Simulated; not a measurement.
AlN (rock salt), relaxed with HSE06 (plane waves, PAW): a = b = c = 4.030 Å, α = β = γ = 90.00°.

```
Item                  Value
--------------------  -----
gap (eV)               6.14
B₀ by P(V) fit (GPa)    280
```

Q: The same phase is relaxed and computed with PBE in the same code. What are the cell and these values now?

A: a = b = c = 4.0706 Å, α = β = γ = 90.00°.

* **gap (eV)**: 4.44
* **B₀ by P(V) fit (GPa)**: 251

Not the usual ambient phase: AlN, rock salt. All cells were relaxed under the symmetry of their starts (and spin orders); stability against distortions was not tested throughout.

Potentials: the later of the program's two PAW sets.

The program is a plane-wave DFT code.
